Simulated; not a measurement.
Input file for the program:

Input:
```yaml
crystal:
  lattice:
    - [3.5426531963, 0.0, 0.0]
    - [-1.7713265982, 3.0680276648, 0.0]
    - [0.0, 0.0, 11.4661709228]
  atoms:
    - { symbol: Tl, position: [0.0, 0.0, 0.0] }
    - { symbol: Tl, position: [0.0, 0.0, 0.5] }
    - { symbol: Tl, position: [0.3333333333, 0.6666666667, 0.25] }
    - { symbol: Tl, position: [0.6666666667, 0.3333333333, 0.75] }
kpoints:
  mp_grid: { grid: [13, 13, 4] }
basis: { xc_grid: 2 }
hamiltonian:
  xc: pbe
  pseudopotentials: { kind: paw }
scf:
  occupations: { method: gaussian, width: 0.1 }
relax:
  f_tol: 0.01
  max_steps: 60
  cell: { stress_tol: 0.008 }
output: { eigenvalues: true }
```

Output (shortened):

```
Pseudopotential: Tl, paw, valence charge 13
Functional definition: PBE
Crystal: 4 atoms, lattice volume = 124.625 Å³
Basis set: ecut = 420 eV, 2421 PW (Γ), exchange–correlation on 48×48×160 points (8 copies of the dense FFT grid, shifted against one another)
Bands: 32, of which v1, the nominal top of the filled ones, is band 26 counted from 1 (25 counted from 0)
Symmetry: 24 space group operations
Space group: P63/mmc (ITA 194), of the structure as read, at distance tolerance 5.0e-5 Å
k-points: 63 of 676
SCF iter   1: F=—  HF=-45776.544097 eV  |F-HF|=—  |Δ(HF+E_count)|=         —  Δρ=8.43e-4  dr2=2.07e-3  ethr=1.77e-3  ⟨swp⟩=6.2  Hψ=8452  notcnv=0
preconditioner: auto → Kerker (q_TF=auto, 2.358 Å⁻¹)
SCF iter   2: F=—  HF=-45776.540339 eV  |F-HF|=—  |Δ(HF+E_count)|=   3.76e-3  Δρ=5.59e-4  dr2=1.05e-3  ethr=3.99e-6  ⟨swp⟩=2.0  Hψ=3587  notcnv=0
SCF iter   3: F=—  HF=-45776.540238 eV  |F-HF|=—  |Δ(HF+E_count)|=   1.01e-4  Δρ=1.84e-4  dr2=1.31e-4  ethr=2.02e-6  ⟨swp⟩=1.9  Hψ=2070  notcnv=0
SCF iter   4: F=—  HF=-45776.540217 eV  |F-HF|=—  |Δ(HF+E_count)|=   2.18e-5  Δρ=7.46e-5  dr2=5.36e-6  ethr=2.52e-7  ⟨swp⟩=2.0  Hψ=2204  notcnv=0
SCF iter   5: F=—  HF=-45776.540208 eV  |F-HF|=—  |Δ(HF+E_count)|=   8.17e-6  Δρ=1.20e-5  dr2=2.92e-7  ethr=1.03e-8  ⟨swp⟩=2.4  Hψ=2898  notcnv=0
SCF iter   6: F=-45776.540208 eV  HF=-45776.540208 eV  |F-HF|=4.28e-9  |Δ(HF+E_count)|=   1.42e-8  Δρ=5.10e-6  dr2=4.00e-8  ethr=1.92e-10  ⟨swp⟩=6.6  Hψ=7601  notcnv=0
SCF 1 converged in 6 iterations: F = -45776.540208 eV  dr2 = 4.00e-8
relax step   1: F+E_penalty+E_count = -45776.54020846 eV  Δ(F+E_penalty+E_count) = +0.000e0 eV  max|allowed force component| = 1.156e-17 eV/Å  Δτ_max = 0.0000 Å  P = +0.010 GPa  Ω = 124.625 Å³  (6 SCF iters, dr2 threshold 1.00e-7 eV, accepted)
Crystal: 4 atoms, lattice volume = 124.659 Å³
iter 1 solved again at ethr=2.16e-8 eV; its pass at ethr=3.10e-3 eV (dr2=1.12e-5 eV) is discarded
SCF iter   1: F=—  HF=-45776.540290 eV  |F-HF|=—  |Δ(HF+E_count)|=         —  Δρ=2.73e-5  dr2=1.47e-6  ethr=2.16e-8  ⟨swp⟩=3.1  Hψ=11047  notcnv=0
preconditioner: auto → Kerker (q_TF=auto, 2.358 Å⁻¹)
SCF iter   2: F=—  HF=-45776.540281 eV  |F-HF|=—  |Δ(HF+E_count)|=   9.36e-6  Δρ=1.91e-5  dr2=7.55e-7  ethr=2.83e-9  ⟨swp⟩=1.0  Hψ=2016  notcnv=0
SCF iter   3: F=-45776.540281 eV  HF=-45776.540281 eV  |F-HF|=2.01e-9  |Δ(HF+E_count)|=   6.11e-8  Δρ=2.45e-6  dr2=9.78e-9  ethr=3.76e-11  ⟨swp⟩=3.0  Hψ=8195  notcnv=0
SCF 2 converged in 3 iterations: F = -45776.540281 eV  dr2 = 9.78e-9
relax step   2: F+E_penalty+E_count = -45776.54028078 eV  Δ(F+E_penalty+E_count) = -7.232e-5 eV  max|allowed force component| = 1.113e-17 eV/Å  Δτ_max = 0.0000 Å  P = +0.002 GPa  Ω = 124.659 Å³  energy of the carried Pulay correction = -8.769e-6 eV  (3 SCF …
Crystal: 4 atoms, lattice volume = 124.599 Å³
iter 1 solved again at ethr=1.08e-7 eV; its pass at ethr=3.10e-3 eV (dr2=5.59e-5 eV) is discarded
SCF iter   1: F=—  HF=-45776.540385 eV  |F-HF|=—  |Δ(HF+E_count)|=         —  Δρ=5.57e-5  dr2=6.26e-6  ethr=1.08e-7  ⟨swp⟩=3.1  Hψ=11034  notcnv=0
preconditioner: auto → Kerker (q_TF=auto, 2.359 Å⁻¹)
SCF iter   2: F=—  HF=-45776.540369 eV  |F-HF|=—  |Δ(HF+E_count)|=   1.56e-5  Δρ=3.99e-5  dr2=3.36e-6  ethr=1.20e-8  ⟨swp⟩=1.0  Hψ=2016  notcnv=0
SCF iter   3: F=—  HF=-45776.540369 eV  |F-HF|=—  |Δ(HF+E_count)|=   2.21e-7  Δρ=4.07e-6  dr2=1.00e-8  ethr=6.45e-9  ⟨swp⟩=2.7  Hψ=3419  notcnv=0
SCF iter   4: F=-45776.540369 eV  HF=-45776.540369 eV  |F-HF|=2.15e-9  |Δ(HF+E_count)|=   1.15e-8  Δρ=1.45e-6  dr2=1.23e-9  ethr=1.47e-11  ⟨swp⟩=4.2  Hψ=6518  notcnv=0
SCF 3 converged in 4 iterations: F = -45776.540369 eV  dr2 = 1.23e-9
relax step   3: F+E_penalty+E_count = -45776.54036887 eV  Δ(F+E_penalty+E_count) = -8.809e-5 eV  max|allowed force component| = 9.830e-18 eV/Å  Δτ_max = 0.0000 Å  P = +0.014 GPa  Ω = 124.599 Å³  energy of the carried Pulay correction = +7.357e-6 eV  (4 SCF …
Crystal: 4 atoms, lattice volume = 124.719 Å³
Basis set: ecut = 420 eV, 2433 PW (Γ), exchange–correlation on 48×48×160 points (8 copies of the dense FFT grid, shifted against one another)
iter 1 solved again at ethr=1.90e-9 eV; its pass at ethr=3.10e-3 eV (dr2=9.86e-7 eV) is discarded
SCF iter   1: F=—  HF=-45776.540348 eV  |F-HF|=—  |Δ(HF+E_count)|=         —  Δρ=1.84e-5  dr2=6.37e-7  ethr=1.90e-9  ⟨swp⟩=3.2  Hψ=10959  notcnv=0
preconditioner: auto → Kerker (q_TF=auto, 2.358 Å⁻¹)
SCF iter   2: F=—  HF=-45776.540338 eV  |F-HF|=—  |Δ(HF+E_count)|=   9.71e-6  Δρ=1.11e-5  dr2=2.18e-7  ethr=1.22e-9  ⟨swp⟩=2.0  Hψ=3606  notcnv=0
SCF iter   3: F=—  HF=-45776.540338 eV  |F-HF|=—  |Δ(HF+E_count)|=   4.25e-8  Δρ=2.96e-6  dr2=1.34e-8  ethr=4.18e-10  ⟨swp⟩=2.9  Hψ=3678  notcnv=0
SCF iter   4: F=-45776.540338 eV  HF=-45776.540338 eV  |F-HF|=1.02e-10  |Δ(HF+E_count)|=  8.08e-10  Δρ=5.13e-7  dr2=3.66e-10  ethr=1.60e-12  ⟨swp⟩=2.0  Hψ=7602  notcnv=0
SCF 4 converged in 4 iterations: F = -45776.540338 eV  dr2 = 3.66e-10
relax step   4: F+E_penalty+E_count = -45776.54033841 eV  Δ(F+E_penalty+E_count) = +3.046e-5 eV  max|allowed force component| = 8.963e-18 eV/Å  Δτ_max = 0.0000 Å  P = -0.011 GPa  Ω = 124.719 Å³  energy of the carried Pulay correction = -2.466e-5 eV  (4 SCF …
Crystal: 4 atoms, lattice volume = 124.668 Å³
iter 1 solved again at ethr=1.41e-10 eV; its pass at ethr=3.10e-3 eV (dr2=7.36e-8 eV) is discarded
SCF iter   1: F=—  HF=-45776.540363 eV  |F-HF|=—  |Δ(HF+E_count)|=         —  Δρ=7.43e-6  dr2=1.01e-7  ethr=1.41e-10  ⟨swp⟩=3.2  Hψ=11170  notcnv=0
preconditioner: auto → Kerker (q_TF=auto, 2.358 Å⁻¹)
SCF iter   2: F=—  HF=-45776.540354 eV  |F-HF|=—  |Δ(HF+E_count)|=   9.57e-6  Δρ=4.38e-6  dr2=3.14e-8  ethr=1.41e-10  ⟨swp⟩=2.4  Hψ=3528  notcnv=0
SCF iter   3: F=—  HF=-45776.540354 eV  |F-HF|=—  |Δ(HF+E_count)|=   7.47e-9  Δρ=1.13e-6  dr2=1.71e-9  ethr=6.04e-11  ⟨swp⟩=3.0  Hψ=3699  notcnv=0
SCF iter   4: F=-45776.540354 eV  HF=-45776.540354 eV  |F-HF|=6.55e-11  |Δ(HF+E_count)|=  5.82e-11  Δρ=1.88e-7  dr2=3.26e-11  ethr=1.00e-12  ⟨swp⟩=4.0  Hψ=6719  notcnv=0
SCF 5 converged in 4 iterations: F = -45776.540354 eV  dr2 = 3.26e-11
relax step   5: F+E_penalty+E_count = -45776.54035387 eV  Δ(F+E_penalty+E_count) = -1.546e-5 eV  max|allowed force component| = 8.095e-18 eV/Å  Δτ_max = 0.0000 Å  P =  0.000 GPa  Ω = 124.668 Å³  energy of the carried Pulay correction = -1.110e-5 eV  (4 SCF …
Crystal: 4 atoms, lattice volume = 124.668 Å³
iter 1 solved again at ethr=1.35e-8 eV; its pass at ethr=3.10e-3 eV (dr2=7.04e-6 eV) is discarded
SCF iter   1: F=—  HF=-45776.540376 eV  |F-HF|=—  |Δ(HF+E_count)|=         —  Δρ=5.74e-6  dr2=5.65e-9  ethr=1.35e-8  ⟨swp⟩=3.3  Hψ=14283  notcnv=0
preconditioner: auto → Kerker (q_TF=auto, 2.358 Å⁻¹)
SCF iter   2: F=—  HF=-45776.540365 eV  |F-HF|=—  |Δ(HF+E_count)|=   1.16e-5  Δρ=3.06e-6  dr2=1.56e-9  ethr=1.09e-11  ⟨swp⟩=2.0  Hψ=3665  notcnv=0
SCF iter   3: F=—  HF=-45776.540365 eV  |F-HF|=—  |Δ(HF+E_count)|=   6.10e-9  Δρ=2.07e-7  dr2=2.49e-11  ethr=3.01e-12  ⟨swp⟩=2.0  Hψ=3659  notcnv=0
SCF iter   4: F=—  HF=-45776.540365 eV  |F-HF|=—  |Δ(HF+E_count)|=  2.91e-11  Δρ=5.93e-8  dr2=2.49e-12  ethr=1.00e-12  ⟨swp⟩=1.0  Hψ=2016  notcnv=0
SCF iter   5: F=-45776.540365 eV  HF=-45776.540365 eV  |F-HF|=7.28e-12  |Δ(HF+E_count)|=  7.28e-12  Δρ=9.69e-9  dr2=1.16e-13  ethr=1.00e-12  ⟨swp⟩=4.3  Hψ=7492  notcnv=0
SCF 6 converged in 5 iterations: F = -45776.540365 eV  dr2 = 1.16e-13
relax step   6: F+E_penalty+E_count = -45776.54036483 eV  Δ(F+E_penalty+E_count) = -1.096e-5 eV  max|allowed force component| = 8.529e-18 eV/Å  Δτ_max = 0.0000 Å  P = -0.001 GPa  Ω = 124.668 Å³  stress off target by 5.65e-4 GPa  SCF on the basis re-selected …
basis re-selected at this cell: Δ(F+E_penalty+E_count) = -1.096e-5 eV, ΔP =  0.000 GPa vs the last step
the relaxation is at rest under the 24 symmetry operations that the run kept from its start: a minimum is not shown …
SCF converged after 5 iterations
Stability not checked: this state was not tested for a lower state beside it, because too few of the mixer's solves of this state at the end of the SCF gave a …
Free energy (F): -45776.540365 eV
Harris-Foulkes:  -45776.540365 eV  (|F-HF|=7.28e-12)
Internal energy: -45776.528918 eV  (E = F + TS)
E sigma→0 (E₀):  -45776.534641 eV
Entropy (-TS):   -0.011447 eV (-2.862 meV/atom)
Fermi energy:    9.228571 eV
--- Per-component energies (eV) ---
  E_band       = -24.887535
  E_kinetic    = 1332.487951
  E_local      = -3696.714734  (includes V_loc(G=0)·N_el)
  E_nonlocal   = 1268.520295
  E_hartree    = 1364.224106
  E_xc         = -921.903425
  E_vxc        = -567.120733  (∫ρ·V_xc dr)
  E_paw        = -40656.312636  (= ΣΔE_a)
  E_vpaw       = -1090.508656  (= ΣTr[D̂ρ^β])
  E_aug_tail   = 0.000132  (compensation charges beyond the density's cutoff)
  E_ewald      = -4466.830606
  E_smearing   = -0.011447  (= −TS)
  E_closure    = 0.000000  (closes the sum)
  Σ components = -45776.540365   (vs F -45776.540365, Δ=0.00e0)
  [band-id]    e_kinetic+e_local+e_nonlocal+2·e_hartree+e_vxc+e_vpaw+e_augmentation_tail = -24.887533   (vs E_band -24.887535, Δ=1.56e-6)
--- Forces (eV/Å), atoms counted from 1 ---
  atom   1  Tl     0.00000000     0.00000000     0.00000000
  atom   2  Tl     0.00000000     0.00000000     0.00000000
  atom   3  Tl     0.00000000     0.00000000     0.00000000
  atom   4  Tl     0.00000000     0.00000000     0.00000000
  max |Σ_I F_I| component: 5.78e-19 eV/Å
--- Stress (GPa, compression-positive) ---
       -0.000482       0.000000       0.000000
        0.000000      -0.000482       0.000000
        0.000000       0.000000      -0.000565
  P = ⅓ Tr σ = -0.0005 GPa (-0.005 kbar)
--- Band table (eV; the first three rows and the last of 63) ---
  k-point 0: bands = ["-2.4214", "-2.3431", "-2.3206", "-2.2889", "-2.2889", "-2.2766", "-2.2673", "-2.2673", "-2.2332", "-2.2332", "-2.2131", "-2.2131", "-2.1060", "-2.1060", "-2.0016", "-2.0016", "-1.9779", "-1.9779", "-1.8680", "-1.8680", "-0.2454", …
  k-point 1: bands = ["-2.4141", "-2.3655", "-2.3028", "-2.2823", "-2.2823", "-2.2784", "-2.2632", "-2.2632", "-2.2402", "-2.2402", "-2.2231", "-2.2231", "-2.0930", "-2.0930", "-2.0307", "-2.0307", "-1.9454", "-1.9454", "-1.8781", "-1.8781", "-0.1678", …
  k-point 2: bands = ["-2.3938", "-2.3938", "-2.2862", "-2.2862", "-2.2666", "-2.2666", "-2.2666", "-2.2666", "-2.2406", "-2.2406", "-2.2406", "-2.2406", "-2.0645", "-2.0645", "-2.0645", "-2.0645", "-1.9063", "-1.9063", "-1.9063", "-1.9063", "0.0679", …
  k-point 62: bands = ["-2.4167", "-2.4167", "-2.3196", "-2.3196", "-2.2265", "-2.2265", "-2.2021", "-2.2021", "-2.1406", "-2.1406", "-2.0895", "-2.0895", "-2.0421", "-2.0421", "-2.0119", "-2.0119", "-1.8998", "-1.8998", "-1.8534", "-1.8534", "4.5131", …
--- Relaxed structure (5 steps of the walk, 5 accepted, 1 SCFs on fresh bases) ---
  F+E_penalty+E_count = -45776.54036483 eV   max|allowed force component| = 8.529e-18 eV/Å   (the final SCF, on the basis selected at the relaxed cell)
  cell:  # Å, volume = 124.6685 Å³
    - [3.536766412898648, 2.8819596227749958e-11, 1.3222934211721162e-19]
    - [-1.7683832064742824, 3.0629295608073823, 0.0]
    - [4.279742198043405e-19, 0.0, 11.50835321295871]
  atoms:
    - { symbol: Tl, position: [0.0, 0.0, 0.0] }
    - { symbol: Tl, position: [0.0, 0.0, 0.5] }
    - { symbol: Tl, position: [0.33333333333333337, 0.6666666666666669, 0.25] }
    - { symbol: Tl, position: [0.6666666666666669, 0.33333333333333337, 0.7499999999999999] }
```

Cost: around 50 core-seconds (rough) on shared cores.

Space group P6_3/mmc (dhcp (α-La type)). The first step of the workflow began from a Materials Project structure, measured or hypothetical. Its sites differ from those of the usual phase in this space group: another stacking or structure type. The cell was relaxed with PBE under the symmetry of its start; whether a distortion lowers the energy is not shown. Spin–orbit coupling is left out wherever it is not named.

Potentials: the later of the program's two PAW sets.

The program is a plane-wave DFT code.
